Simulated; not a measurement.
PtSe2:
```yaml
crystal:
  lattice:
    - [5.73743, 0.00000, 0.00000]
    - [0.00000, 5.90471, 0.00000]
    - [0.00000, 0.00000, 29.00000]
  atoms:
    - { symbol: Pt, position: [0.00000, 0.00000, 0.50000] }
    - { symbol: Pt, position: [0.50000, 0.50000, 0.50000] }
    - { symbol: Se, position: [0.11265, 0.37809, 0.47416] }
    - { symbol: Se, position: [0.88735, 0.62191, 0.52584] }
    - { symbol: Se, position: [0.38735, 0.87809, 0.47416] }
    - { symbol: Se, position: [0.61265, 0.12191, 0.52584] }
```
Free-standing layer in the xy plane with vacuum along z and no interaction between images.

Relaxed with PBE. Special points in fractions of this cell's reciprocal vectors: Γ (0.000, 0.000, 0.000); X (0.500, 0.000, 0.000); S (0.500, 0.500, 0.000); Y (0.000, 0.500, 0.000).

**Question.** List the band energies nearest the valence-band maximum at these points for PBE (plane waves, PAW).

**Answer.** In eV from the valence-band maximum; about four levels below and three above (degenerate sets whole), none deeper than 8.9 eV; points with the same levels are listed once.

```csv
k,below,above
Γ,-1.15 -0.93 -0.46 -0.22,1.73 1.93 2.42
X,-1.15 -1.15 -0.08 -0.08,1.67 1.67 2.82 2.82
S,-1.13 -1.13 -0.91 -0.91,2.01 2.01 2.92 2.92
Y,-0.95 -0.95 -0.25 -0.25,1.77 1.77 2.49 2.49
```

Space group P2_1/c (puckered pentagonal (PdSe2)-type). The layer was typed in or built on a layer type; whether it exists free-standing was not checked. The cell was relaxed with PBE under the symmetry of its start; its stability against distortions is not shown here. The run is not spin-polarised. Spin–orbit coupling is left out wherever it is not named.

Potentials: the later of the program's two PAW sets.
